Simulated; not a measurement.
Crystals of one structure type (rock salt), relaxed and computed with PBEsol in a plane-wave PAW code.

```json
[
 {"crystal": "BW", "a (Å)": "?", "ΔH_f (eV/atom)": "?", "spin order and moments (μB)": "not spin-polarised", "highest Γ mode, no LO–TO term (cm⁻¹)": "?", "B₀ by P(V) fit (GPa)": "?"},
 {"crystal": "CoW", "a (Å)": "4.820", "ΔH_f (eV/atom)": "0.85", "spin order and moments (μB)": "moments vanished", "highest Γ mode, no LO–TO term (cm⁻¹)": "168", "B₀ by P(V) fit (GPa)": "256"},
 {"crystal": "MoW", "a (Å)": "5.180", "ΔH_f (eV/atom)": "1.36", "spin order and moments (μB)": "not spin-polarised", "highest Γ mode, no LO–TO term (cm⁻¹)": "187", "B₀ by P(V) fit (GPa)": "219"},
 {"crystal": "AgW", "a (Å)": "5.267", "ΔH_f (eV/atom)": "2.04", "spin order and moments (μB)": "not spin-polarised", "highest Γ mode, no LO–TO term (cm⁻¹)": "151", "B₀ by P(V) fit (GPa)": "173"},
 {"crystal": "PtW", "a (Å)": "5.202", "ΔH_f (eV/atom)": "0.92", "spin order and moments (μB)": "not spin-polarised", "highest Γ mode, no LO–TO term (cm⁻¹)": "97", "B₀ by P(V) fit (GPa)": "243"}
]
```

**Question.** Complete the blanks.

**Answer.** 
- BW, a (Å): 4.436
- BW, ΔH_f (eV/atom): -0.17
- BW, highest Γ mode, no LO–TO term (cm⁻¹): 596
- BW, B₀ by P(V) fit (GPa): 321

Typed or built starts, not in the databases checked: BW, rock salt; CoW, rock salt; MoW, rock salt; AgW, rock salt; PtW, rock salt. Began spin-polarised and lost the moments: CoW, rock salt. Unstable at this level: CoW, rock salt; MoW, rock salt; AgW, rock salt. All cells were relaxed under the symmetry of their starts (and spin orders); stability against distortions was not tested throughout. Rows with no word on spin ran without spin polarisation. Scalar-relativistic: spin–orbit coupling is off unless named, which matters more the heavier the elements.

Potentials: the earlier of the program's two PAW sets. The files were generated under PBE; for other functionals the program regenerates the frozen cores, and for LDA and PBEsol the local potential too.

Formation energies count from the lowest solids of the elements computed at the same level, not from gases.
